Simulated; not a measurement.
Input:

Relaxed SiS2 (SiS2 type, space group Ibam):

```xyz
6
Lattice="-3.1829 5.5635 2.7964 3.1829 -5.5635 2.7964 3.1829 5.5635 -2.7964" Properties=species:S:1:pos:R:3 pbc="T T T"
S      2.0274     4.4107     2.7964
S      1.1555    -1.1528     2.7964
S      2.0274     6.7162     0.0000
S      1.1555     1.1528     0.0000
Si     0.0000     0.0000     4.1945
Si     0.0000     0.0000     1.3982
```

Scan: atom 2 (S, nearest neighbour Si at 2.149 Å; its periodic images, 5.6 Å or more away, move with it) is displaced along Cartesian z, direction (0.000, 0.000, 1.000) in Cartesian axes, by s. The other atoms stay.

These are PBE (plane waves to 420 eV, PAW, scalar-relativistic) values and carry that method's errors. k mesh 6×6×6 (Γ-centred), Fermi-Dirac smearing 0.05 eV. E stands for the smeared free energy. SiS2 was relaxed with its symmetry unable to fall. This is the chain structure of real SiS2, but PBE lacks the dispersion forces that hold the chains together, so the relaxed cell is far too large across the chains. The zero of ΔE is the undisplaced structure.

The scan covers s from -0.640 to 0.640 Å in 11 points.

Is the energy the same for equal positive and negative displacements?

Even: the same for both signs. With its periodic images moving along, the atom's site symmetry in this cell is m.

What is the force constant k = d²E/ds² of this move at s = 0?

11.1 eV/Å².

(For displaced atoms, the force is minus the slope of the energy, and its curvature is a force constant, which sets phonon frequencies.)
